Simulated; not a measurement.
KNbO3:
```
KNbO3
1.0
    4.02649     0.00000     0.00000
    0.00000     4.02649     0.00000
    0.00000     0.00000     4.02649
K Nb O
1 1 3
Direct
  0.00000   0.00000   0.00000
  0.50000   0.50000   0.50000
  0.00000   0.50000   0.50000
  0.50000   0.00000   0.50000
  0.50000   0.50000   0.00000
```

Tensor components refer to the Cartesian frame of this cell.

Problem. Give the high-frequency dielectric tensor and the Born effective charge tensors of the independent atoms from DFPT, the unnamed program at the PBE level (PAW).

Solution. 
ε∞:
```
6.46  0.00  0.00
0.00  6.46  0.00
0.00  0.00  6.46
```
Z* of atom 1 (K), rows: field, columns: displacement, in e:
```
1.14  0.00  0.00
0.00  1.14  0.00
0.00  0.00  1.14
```
Z* of atom 2 (Nb), rows: field, columns: displacement, in e:
```
9.67  0.00  0.00
0.00  9.67  0.00
0.00  0.00  9.67
```
Z* of atom 3 (O), rows: field, columns: displacement, in e:
```
-7.36   0.00   0.00
 0.00  -1.72   0.00
 0.00   0.00  -1.72
```

Static charges for comparison (Bader): K1 +0.82, Nb2 +2.75, O3 -1.19 e. Born charges measure polarisation by displacement and can exceed these by far.

Space group Pm-3m (cubic perovskite). This is a known high-temperature phase of the composition, computed here at zero pressure and temperature. The cell was relaxed with PBE under the symmetry of its start. At this level the phase is dynamically unstable (imaginary phonons). The run is not spin-polarised. Scalar-relativistic: spin–orbit coupling is off unless named, which matters more the heavier the elements.

Potentials: the later of the program's two PAW sets.
